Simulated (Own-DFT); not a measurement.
## Calculated data, GaAs (twinned zincblende, atoms displaced), AlN (wurtzite, strained, atoms displaced)

All values are calculated (Own-DFT development build). A calculation, not a measurement: plane-wave PBE density functional theory by an unreviewed code, no spin, of a simulated periodic cell, stress positive in tension, free energy of the whole cell less one offset for each atom, forces on such cells moved up to 12 meV/angstrom on a denser k mesh; offsets are fitted by least squares, one for each functional and potential file, so energies compare only between cells with the same atoms and settings and are not formation energies; the far tail of each file's local potential was reset to the Coulomb form; each entry is a single point on an unrelaxed cell, so the pressure reflects the starting lattice, mostly measured values (interpolated for alloys), from which strain is counted, and rises with the displacements; printed positions are rounded, which can move forces by about a meV/angstrom; the program, named Own-DFT, is a retired in-house code; no spin-orbit coupling; before rounding, a Quantum ESPRESSO 7.3.1 run of the same cell and cutoff gave forces within 1 meV/angstrom rms on each cell, which checks the program and not the settings.

Common to all runs: functional PBE; potential files PseudoDojo norm-conserving, scalar-relativistic, standard set; wave cutoff 42 hartree; occupations Fermi-Dirac; smearing width 0.1 eV.

(1) GaAs (twinned zincblende, atoms displaced)

```cif
# cell vector a (Å): 5.6533 -5.6533 0.0000
# cell vector b (Å): 0.0000 5.6533 -5.6533
# cell vector c (Å): 11.3066 11.3066 11.3066
data_GaAs
_symmetry_space_group_name_H-M 'P 1'
_symmetry_Int_Tables_number 1
_cell_length_a 7.9950
_cell_length_b 7.9950
_cell_length_c 19.5836
_cell_angle_alpha 90.000
_cell_angle_beta 90.000
_cell_angle_gamma 120.000
_cell_volume 1084.07
loop_
_atom_site_label
_atom_site_type_symbol
_atom_site_fract_x
_atom_site_fract_y
_atom_site_fract_z
_atom_site_occupancy
Ga1 Ga 0.00099 0.99660 0.43630 1
As1 As 0.99966 0.99853 0.06411 1
Ga2 Ga 0.15751 0.32312 0.10554 1
As2 As 0.16395 0.33516 0.22884 1
Ga3 Ga 0.32533 0.15844 0.27218 1
As3 As 0.33303 0.16573 0.39427 1
Ga4 Ga 0.99370 0.50645 0.43619 1
As4 As 0.99785 0.49881 0.06222 1
Ga5 Ga 0.17248 0.83508 0.10271 1
As5 As 0.16608 0.83445 0.22849 1
Ga6 Ga 0.32861 0.66251 0.26890 1
As6 As 0.33536 0.66786 0.39622 1
Ga7 Ga 0.49601 0.99627 0.44041 1
As7 As 0.49697 0.99787 0.06101 1
Ga8 Ga 0.66475 0.32957 0.10296 1
As8 As 0.67109 0.33554 0.22815 1
Ga9 Ga 0.83299 0.17286 0.27395 1
As9 As 0.83256 0.16418 0.39591 1
Ga10 Ga 0.49836 0.50134 0.43774 1
As10 As 0.50501 0.50281 0.06393 1
Ga11 Ga 0.66319 0.83054 0.10281 1
As11 As 0.66528 0.83324 0.22714 1
Ga12 Ga 0.83208 0.66763 0.26888 1
As12 As 0.83469 0.66737 0.39768 1
Ga13 Ga 0.99267 0.99771 0.93904 1
As13 As 0.99254 0.00880 0.56104 1
Ga14 Ga 0.83255 0.66992 0.60267 1
As14 As 0.83508 0.66633 0.72612 1
Ga15 Ga 0.65299 0.82886 0.77145 1
As15 As 0.66364 0.83460 0.89394 1
Ga16 Ga 0.00015 0.49376 0.93801 1
As16 As 0.99719 0.50238 0.56357 1
Ga17 Ga 0.82821 0.16452 0.60485 1
As17 As 0.83400 0.17281 0.72967 1
Ga18 Ga 0.66312 0.33303 0.77098 1
As18 As 0.66540 0.33348 0.89392 1
Ga19 Ga 0.49717 0.00236 0.93616 1
As19 As 0.49050 0.99631 0.56346 1
Ga20 Ga 0.33574 0.67238 0.60552 1
As20 As 0.33044 0.66568 0.72883 1
Ga21 Ga 0.16669 0.83398 0.76945 1
As21 As 0.16517 0.82609 0.89429 1
Ga22 Ga 0.50042 0.49836 0.93903 1
As22 As 0.49607 0.50161 0.56174 1
Ga23 Ga 0.32622 0.16380 0.60461 1
As23 As 0.32952 0.16558 0.72764 1
Ga24 Ga 0.16715 0.33785 0.77017 1
As24 As 0.16282 0.32980 0.89768 1
```

Settings of this run: k mesh 4 x 4 x 2 centred on Gamma.

It finds free energy of cell above offsets -19.252 eV; pressure 3.55 GPa; stress xx -3.49 GPa; stress yy -3.7 GPa; stress zz -3.46 GPa; stress yz 0.01 GPa; stress xz -0.38 GPa; stress xy -0.39 GPa.

Force:
```csv
element,x (eV/Å),y (eV/Å),z (eV/Å)
Ga,0.112,0.311,-0.322
As,-0.306,-0.238,0.162
Ga,0.331,-0.002,-0.765
As,0.074,-0.197,0.587
Ga,0.175,-0.226,-0.908
As,0.444,0.241,0.245
Ga,0.753,-0.758,0.755
As,0.226,-0.05,0.13
Ga,-0.229,0.32,0.402
As,-0.193,-0.259,0.12
Ga,0.556,0.233,-0.17
As,-0.579,0.011,-0.1
Ga,-0.163,-0.333,-0.498
As,0.289,-0.208,-0.178
Ga,0.23,0.12,0.042
As,-0.487,0.388,0.332
Ga,-0.427,-0.587,0.051
As,0.217,0.51,0.136
Ga,-0.113,-0.196,0.076
As,-0.651,0.097,0.48
Ga,0.3,0.193,-0.116
As,0.219,0.455,-0.07
Ga,0.149,0.221,0.171
As,-1.037,0.014,-0.583
Ga,0.045,-0.606,0
As,0.302,-0.661,0.485
Ga,-0.15,0.094,-0.197
As,-0.041,0.799,0.206
Ga,0.607,-0.809,-0.619
As,0.177,0.215,0.516
Ga,-0.249,0.242,-0.25
As,-0.015,-0.322,-0.061
Ga,-0.118,0.636,-0.302
As,-0.253,-0.203,0.515
Ga,-0.198,-0.136,-0.42
As,0.291,0.209,0.11
Ga,-0.132,-0.188,0.035
As,0.46,0.156,-0.282
Ga,-0.52,-0.237,0.345
As,-0.144,0.131,-0.084
Ga,-0.125,0.202,0.107
As,-0.118,0.576,-0.113
Ga,-0.168,0.068,-0.254
As,0.229,0.018,0.339
Ga,-0.208,0.092,-0.398
As,0.295,0.256,0.067
Ga,0.1,0.021,0.546
As,0.043,-0.616,-0.269
```

(2) GaAs (twinned zincblende, atoms displaced)

```cif
# cell vector a (Å): 5.6533 -5.6533 0.0000
# cell vector b (Å): 0.0000 5.6533 -5.6533
# cell vector c (Å): 11.3066 11.3066 11.3066
data_GaAs
_symmetry_space_group_name_H-M 'P 1'
_symmetry_Int_Tables_number 1
_cell_length_a 7.9950
_cell_length_b 7.9950
_cell_length_c 19.5836
_cell_angle_alpha 90.000
_cell_angle_beta 90.000
_cell_angle_gamma 120.000
_cell_volume 1084.07
loop_
_atom_site_label
_atom_site_type_symbol
_atom_site_fract_x
_atom_site_fract_y
_atom_site_fract_z
_atom_site_occupancy
Ga1 Ga 0.00247 0.00305 0.43815 1
As1 As 0.00272 0.00837 0.06345 1
Ga2 Ga 0.17547 0.33887 0.10803 1
As2 As 0.16256 0.32917 0.22969 1
Ga3 Ga 0.33863 0.16265 0.26869 1
As3 As 0.33731 0.16887 0.39427 1
Ga4 Ga 0.00258 0.50270 0.43761 1
As4 As 0.00177 0.50400 0.06048 1
Ga5 Ga 0.16715 0.82949 0.10044 1
As5 As 0.16212 0.83744 0.22697 1
Ga6 Ga 0.33098 0.66684 0.27060 1
As6 As 0.33903 0.67132 0.39704 1
Ga7 Ga 0.50447 0.99878 0.44001 1
As7 As 0.49175 0.99650 0.06134 1
Ga8 Ga 0.66806 0.33008 0.10212 1
As8 As 0.66779 0.32901 0.22704 1
Ga9 Ga 0.83580 0.16144 0.27515 1
As9 As 0.83308 0.16384 0.39507 1
Ga10 Ga 0.50088 0.50365 0.43746 1
As10 As 0.50462 0.50585 0.06258 1
Ga11 Ga 0.66796 0.83185 0.10095 1
As11 As 0.67230 0.83539 0.22805 1
Ga12 Ga 0.83294 0.66875 0.26939 1
As12 As 0.84376 0.67380 0.39439 1
Ga13 Ga 0.00239 0.99618 0.93434 1
As13 As 0.00285 0.99526 0.56176 1
Ga14 Ga 0.83301 0.66417 0.60683 1
As14 As 0.83792 0.67467 0.73000 1
Ga15 Ga 0.66008 0.82503 0.77086 1
As15 As 0.67915 0.84118 0.90023 1
Ga16 Ga 0.00158 0.49694 0.93764 1
As16 As 0.99633 0.49217 0.56453 1
Ga17 Ga 0.82835 0.16110 0.60473 1
As17 As 0.83767 0.16348 0.73051 1
Ga18 Ga 0.67247 0.33439 0.76873 1
As18 As 0.67048 0.33932 0.89527 1
Ga19 Ga 0.49764 0.99745 0.93782 1
As19 As 0.49709 0.99692 0.56209 1
Ga20 Ga 0.33535 0.67063 0.60352 1
As20 As 0.33234 0.66699 0.73071 1
Ga21 Ga 0.16224 0.83491 0.77193 1
As21 As 0.16158 0.82901 0.90191 1
Ga22 Ga 0.50414 0.49453 0.93876 1
As22 As 0.50634 0.50258 0.56612 1
Ga23 Ga 0.33214 0.16379 0.60438 1
As23 As 0.33282 0.17248 0.72967 1
Ga24 Ga 0.16663 0.33088 0.77156 1
As24 As 0.15857 0.32996 0.89431 1
```

Settings of this run: k mesh 4 x 4 x 2 centred on Gamma.

Results for GaAs (twinned zincblende, atoms displaced): free energy of cell above offsets -19.002 eV; pressure 3.6 GPa; stress xx -3.76 GPa; stress yy -3.73 GPa; stress zz -3.3 GPa; stress yz -0.17 GPa; stress xz 0.18 GPa; stress xy -0.15 GPa.

Force:
```csv
element,x (eV/Å),y (eV/Å),z (eV/Å)
Ga,0.048,-0.377,-0.221
As,-0.087,-0.493,-0.161
Ga,-0.622,-0.02,-0.385
As,0.7,0.186,0.114
Ga,0.009,0.489,-0.238
As,0.18,0.02,0.172
Ga,0.035,-0.077,0.161
As,0.219,-0.268,0.856
Ga,-0.078,0.988,0.025
As,0.085,-0.727,0.345
Ga,0.037,-0.061,-0.224
As,-0.434,-0.062,0.005
Ga,-0.511,0.041,-0.6
As,0.714,-0.317,-0.096
Ga,0.046,0.191,-0.041
As,0.505,-0.009,-0.035
Ga,-0.811,-0.274,-0.676
As,0.651,0.62,0.194
Ga,0.478,-0.364,0.134
As,-0.107,-0.257,0.646
Ga,0.426,0.621,-0.248
As,-0.616,0.289,0.074
Ga,-0.085,-0.217,0.367
As,-0.412,0.259,0.336
Ga,0.91,0.981,-0.048
As,-0.073,0.534,0.107
Ga,0.191,-0.342,-0.261
As,-0.291,-0.169,0.485
Ga,0.64,0.584,0.012
As,-1.633,-0.247,0.275
Ga,-0.27,0.132,0.102
As,0.048,0.01,-0.384
Ga,0.29,-0.281,0.23
As,-0.506,0.009,0.028
Ga,0.014,0.254,0.026
As,-0.261,-0.589,0.411
Ga,0.166,-0.112,-0.482
As,0.414,0.324,-0.003
Ga,-0.008,0.012,0.656
As,-0.468,0.09,-0.108
Ga,0.823,0.072,0.078
As,-0.312,-1.24,-0.761
Ga,-0.581,0.537,-0.553
As,-0.702,-0.118,-0.105
Ga,0.125,0.189,-0.133
As,0.219,-0.607,0.308
Ga,0,0.208,-0.4
As,0.894,-0.415,0.014
```

(3) GaAs (twinned zincblende, atoms displaced)

```cif
# cell vector a (Å): 5.6533 -5.6533 0.0000
# cell vector b (Å): 0.0000 5.6533 -5.6533
# cell vector c (Å): 11.3066 11.3066 11.3066
data_GaAs
_symmetry_space_group_name_H-M 'P 1'
_symmetry_Int_Tables_number 1
_cell_length_a 7.9950
_cell_length_b 7.9950
_cell_length_c 19.5836
_cell_angle_alpha 90.000
_cell_angle_beta 90.000
_cell_angle_gamma 120.000
_cell_volume 1084.07
loop_
_atom_site_label
_atom_site_type_symbol
_atom_site_fract_x
_atom_site_fract_y
_atom_site_fract_z
_atom_site_occupancy
Ga1 Ga 0.00660 0.99959 0.43707 1
As1 As 0.00061 0.00107 0.06318 1
Ga2 Ga 0.16823 0.34009 0.10379 1
As2 As 0.16079 0.33306 0.22911 1
Ga3 Ga 0.33657 0.17181 0.27134 1
As3 As 0.33292 0.16900 0.39761 1
Ga4 Ga 0.00236 0.50352 0.43734 1
As4 As 0.99938 0.50519 0.06135 1
Ga5 Ga 0.16716 0.83839 0.10588 1
As5 As 0.16659 0.82739 0.23052 1
Ga6 Ga 0.33841 0.66959 0.27088 1
As6 As 0.32622 0.65966 0.39459 1
Ga7 Ga 0.50157 0.00137 0.43721 1
As7 As 0.50306 0.99716 0.06268 1
Ga8 Ga 0.66306 0.33257 0.10304 1
As8 As 0.66602 0.33210 0.22939 1
Ga9 Ga 0.83406 0.17112 0.27276 1
As9 As 0.83915 0.16854 0.39717 1
Ga10 Ga 0.50233 0.49822 0.43572 1
As10 As 0.50044 0.49850 0.06170 1
Ga11 Ga 0.66980 0.83845 0.10596 1
As11 As 0.67042 0.83406 0.22580 1
Ga12 Ga 0.83309 0.66875 0.26748 1
As12 As 0.83252 0.67239 0.39559 1
Ga13 Ga 0.99948 0.99934 0.93799 1
As13 As 0.00140 0.00318 0.56252 1
Ga14 Ga 0.83812 0.67169 0.60616 1
As14 As 0.82664 0.67342 0.72925 1
Ga15 Ga 0.66391 0.82401 0.77265 1
As15 As 0.67143 0.83721 0.89222 1
Ga16 Ga 0.98938 0.49738 0.93418 1
As16 As 0.00552 0.50241 0.56155 1
Ga17 Ga 0.82749 0.16254 0.60574 1
As17 As 0.83079 0.16879 0.72735 1
Ga18 Ga 0.66500 0.33965 0.76987 1
As18 As 0.66530 0.33003 0.89537 1
Ga19 Ga 0.49757 0.00102 0.93749 1
As19 As 0.49547 0.00114 0.56283 1
Ga20 Ga 0.33465 0.66141 0.60413 1
As20 As 0.33579 0.67125 0.72898 1
Ga21 Ga 0.16714 0.82887 0.77233 1
As21 As 0.15986 0.82679 0.89401 1
Ga22 Ga 0.49792 0.49851 0.93657 1
As22 As 0.49751 0.49890 0.56163 1
Ga23 Ga 0.33439 0.16390 0.60043 1
As23 As 0.33826 0.16350 0.72973 1
Ga24 Ga 0.17064 0.33439 0.77028 1
As24 As 0.15920 0.33097 0.89652 1
```

Here we set k mesh 4 x 4 x 2 centred on Gamma.

Results for GaAs (twinned zincblende, atoms displaced): free energy of cell above offsets -19.165 eV; pressure 3.57 GPa; stress xx -3.57 GPa; stress yy -3.82 GPa; stress zz -3.32 GPa; stress yz -0.38 GPa; stress xz -0.34 GPa; stress xy 0.07 GPa.

Force:
```csv
element,x (eV/Å),y (eV/Å),z (eV/Å)
Ga,-0.149,0.541,0.113
As,0.071,0.144,-0.209
Ga,-0.164,-0.014,0.113
As,0.368,-0.288,-0.176
Ga,-0.379,0.064,0.302
As,-0.053,-0.75,-0.202
Ga,-0.413,0.246,0.024
As,-0.057,-0.005,0.034
Ga,0.032,-0.302,0.102
As,0.188,0.287,-0.621
Ga,-0.12,-0.311,0.162
As,0.711,-0.067,-0.447
Ga,-0.091,-0.225,0.182
As,-0.265,0.371,-0.128
Ga,0.323,-0.182,0.129
As,-0.119,-0.041,-0.217
Ga,-0.205,-0.199,0.264
As,-0.23,0.079,0.068
Ga,0.063,0.573,-0.127
As,0.126,0.418,-0.263
Ga,-0.524,-0.807,-0.084
As,0.491,0.959,0.3
Ga,0.283,0.137,0.466
As,-0.186,-0.702,-0.014
Ga,-0.044,-0.123,0.012
As,-0.201,0.087,0.142
Ga,-0.49,-0.362,-0.091
As,0.682,-1.041,0.303
Ga,-0.436,0.596,-1.242
As,0.291,0.804,0.872
Ga,0.747,0.014,0.284
As,-0.151,0.45,0.465
Ga,-0.095,-0.194,-0.605
As,0.552,0.231,0.607
Ga,0.268,-0.323,0.112
As,-0.647,0.244,-0.183
Ga,-0.205,-0.404,0.281
As,0.131,-0.845,0.308
Ga,0.021,0.347,-0.294
As,-0.154,-0.266,0.367
Ga,-0.496,0.098,-0.463
As,0.596,0.351,-0.073
Ga,-0.093,0.048,-0.257
As,0.522,-0.369,-0.096
Ga,0.336,0.947,0.188
As,-0.718,0.111,-0.226
Ga,-0.248,-0.027,0.093
As,0.125,-0.301,-0.281
```

(4) AlN (wurtzite, strained, atoms displaced)

```cif
# cell vector a (Å): 9.1259 0.0000 0.0000
# cell vector b (Å): -4.5630 7.9033 0.0000
# cell vector c (Å): 0.0000 0.0000 9.9640
data_AlN
_symmetry_space_group_name_H-M 'P 1'
_symmetry_Int_Tables_number 1
_cell_length_a 9.1259
_cell_length_b 9.1260
_cell_length_c 9.9640
_cell_angle_alpha 90.000
_cell_angle_beta 90.000
_cell_angle_gamma 120.000
_cell_volume 718.65
loop_
_atom_site_label
_atom_site_type_symbol
_atom_site_fract_x
_atom_site_fract_y
_atom_site_fract_z
_atom_site_occupancy
Al1 Al 0.09168 0.21630 0.00945 1
Al2 Al 0.21879 0.11297 0.24988 1
N1 N 0.10753 0.21519 0.18292 1
N2 N 0.22288 0.10688 0.43703 1
Al3 Al 0.10818 0.22053 0.50503 1
Al4 Al 0.23266 0.11019 0.74447 1
N3 N 0.10931 0.22868 0.69652 1
N4 N 0.22052 0.10463 0.95342 1
Al5 Al 0.10744 0.54516 0.99974 1
Al6 Al 0.21954 0.44443 0.24822 1
N5 N 0.10512 0.55163 0.18700 1
N6 N 0.21766 0.43765 0.43195 1
Al7 Al 0.11968 0.55514 0.49923 1
Al8 Al 0.22394 0.43803 0.75293 1
N7 N 0.10038 0.54454 0.69175 1
N8 N 0.22972 0.44734 0.94290 1
Al9 Al 0.11737 0.89640 0.00115 1
Al10 Al 0.22134 0.76419 0.24665 1
N9 N 0.11359 0.89545 0.18233 1
N10 N 0.22446 0.77980 0.43686 1
Al11 Al 0.10993 0.88485 0.49869 1
Al12 Al 0.23460 0.78389 0.74459 1
N11 N 0.11403 0.88953 0.69191 1
N12 N 0.22774 0.78148 0.94320 1
Al13 Al 0.45173 0.22434 0.99761 1
Al14 Al 0.54954 0.10755 0.25281 1
N13 N 0.44721 0.22878 0.18608 1
N14 N 0.54132 0.09144 0.44068 1
Al15 Al 0.44330 0.22169 0.50134 1
Al16 Al 0.55411 0.10788 0.74919 1
N15 N 0.43934 0.22864 0.69007 1
N16 N 0.55903 0.11102 0.93391 1
Al17 Al 0.45095 0.55931 0.00682 1
Al18 Al 0.56331 0.43972 0.24642 1
N17 N 0.45008 0.56116 0.18734 1
N18 N 0.56046 0.44250 0.43485 1
Al19 Al 0.44705 0.55985 0.49693 1
Al20 Al 0.55969 0.45834 0.74163 1
N19 N 0.43491 0.54596 0.69572 1
N20 N 0.55855 0.44715 0.93771 1
Al21 Al 0.44170 0.88447 0.99537 1
Al22 Al 0.56312 0.78333 0.24987 1
N21 N 0.45747 0.89145 0.19789 1
N22 N 0.55248 0.77247 0.44183 1
Al23 Al 0.44991 0.89418 0.49804 1
Al24 Al 0.54700 0.77540 0.75232 1
N23 N 0.45165 0.88917 0.69017 1
N24 N 0.55654 0.78171 0.94346 1
Al25 Al 0.78190 0.22321 0.99417 1
Al26 Al 0.89560 0.11787 0.24953 1
N25 N 0.77973 0.22283 0.19159 1
N26 N 0.89217 0.10751 0.44107 1
Al27 Al 0.78077 0.22677 0.50655 1
Al28 Al 0.88757 0.11375 0.74463 1
N27 N 0.77456 0.21631 0.69005 1
N28 N 0.88619 0.10527 0.94412 1
Al29 Al 0.77904 0.56163 0.99857 1
Al30 Al 0.87489 0.43932 0.25252 1
N29 N 0.76649 0.55111 0.18832 1
N30 N 0.88434 0.45009 0.43531 1
Al31 Al 0.77401 0.54916 0.50244 1
Al32 Al 0.88685 0.44451 0.74297 1
N31 N 0.77116 0.55049 0.68917 1
N32 N 0.89266 0.44042 0.94735 1
Al33 Al 0.78285 0.88664 0.00413 1
Al34 Al 0.89073 0.78530 0.24909 1
N33 N 0.78352 0.89458 0.19467 1
N34 N 0.88083 0.77375 0.44022 1
Al35 Al 0.78495 0.89407 0.50066 1
Al36 Al 0.88759 0.76215 0.74618 1
N35 N 0.77070 0.88425 0.69873 1
N36 N 0.88865 0.77347 0.94292 1
```

Here we set k mesh 3 x 3 x 2 centred on Gamma.

It finds free energy of cell above offsets -27.816 eV; pressure 16.61 GPa; stress xx -19.29 GPa; stress yy -21.81 GPa; stress zz -8.72 GPa; stress yz 0.84 GPa; stress xz 0.32 GPa; stress xy -1.13 GPa.

Force:
```csv
element,x (eV/Å),y (eV/Å),z (eV/Å)
Al,3.792,1.255,-2.935
Al,1.427,-0.149,-0.659
N,-0.17,1.73,2.878
N,-0.944,0.555,0.757
Al,1.143,0.073,-0.144
Al,-3.485,-0.266,2.866
N,1.237,-2.397,-1.614
N,-0.385,3.309,-2.875
Al,0.736,2.081,-0.066
Al,0.955,-0.173,-1.168
N,-0.194,-1,0.461
N,0.678,0.362,1.237
Al,-1.574,0.162,-0.013
Al,-1.699,1.035,1.73
N,1.962,1.986,-1.03
N,-0.564,-1.126,-0.036
Al,0.012,-2.665,-0.296
Al,-0.557,2.716,-0.036
N,0.598,-1.522,2.325
N,0.249,-1.001,0.492
Al,-0.369,-0.056,-0.137
Al,-1.521,-1.742,1.522
N,0.081,-0.778,-1.008
N,-1.013,-1.449,-1.29
Al,-1.101,-0.085,0.027
Al,0.474,0.782,-0.464
N,0.239,-1.892,0.486
N,0.653,6.159,-0.395
Al,0.192,-0.283,-0.595
Al,-0.668,0.917,0.143
N,3.017,0.436,-0.923
N,-0.143,-0.158,0.478
Al,-0.278,-0.401,-1.284
Al,-3.414,0.534,0.936
N,-0.174,-0.831,1.737
N,-1.225,-0.364,0.958
Al,0.175,-1.896,0.284
Al,-0.253,-2.64,2.719
N,-0.155,2.526,-2.429
N,0.094,0.121,-0.784
Al,0.743,1.411,1.874
Al,0.487,-1.145,0.719
N,-2.469,-0.627,-1.915
N,0.573,1.645,-0.221
Al,0.064,-4.355,1.042
Al,2.002,-0.757,0.988
N,-1.288,0.459,-1.226
N,0.972,-0.658,-0.571
Al,-0.817,-1.138,1.497
Al,-1.002,-0.685,0.611
N,-0.737,-0.55,-0.296
N,-1.167,1.486,-0.064
Al,-0.344,-0.977,-2.031
Al,0.977,-1.654,2.027
N,-0.877,1.271,-0.271
N,-1.064,-0.018,-1.661
Al,0.715,-1.998,0.787
Al,1.027,0.896,-1.253
N,2.807,2.432,-0.673
N,1.939,-1.207,1.489
Al,-0.569,1.437,-0.778
Al,-0.246,-1.111,2.303
N,1.443,-0.257,-1.034
N,-1.748,0.866,-2.363
Al,-1.017,-0.147,-0.356
Al,1.1,-1.411,0.156
N,-0.227,0.156,-0.749
N,1.401,0.083,0.187
Al,-1.338,-1.689,1.088
Al,-1.039,3.3,1.587
N,1.289,-0.039,-1.424
N,0.579,1.12,-1.325
```
